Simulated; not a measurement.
With PBE (plane waves, PAW), SnRu$_{3}$N in the anti-perovskite structure (Pm-3m) relaxes to a = 4.088 Å. Sn has 12 nearest neighbours from 2.89 Å (cuboctahedral); N has 6 nearest neighbours from 2.04 Å (octahedral). Its formation energy from the elements is 0.15 eV/atom, with no fitted shifts.

Electronic character: metallic (no gap). Gap from PBE with spin–orbit coupling: none (metallic). The magnetic state found is non-magnetic (starting moments vanished).

An equation-of-state fit gives a bulk modulus of 241 GPa.

The start of the workflow was typed in or built on a structure type; neither database checked (COD, Materials Project) lists it. Whether it is the stable phase at ambient conditions was not checked. The cell was relaxed with PBE under the symmetry of its start; its stability against distortions is not shown here. The workflow began spin-polarised and lost its moments. The volume moved by 17 % from the start of the relaxation. The references are the lowest solids computed at this level, not always the standard phases (solids in place of the gases). Scalar-relativistic: spin–orbit coupling is off unless named, which matters more the heavier the elements.

Potentials: the earlier of the program's two PAW sets.
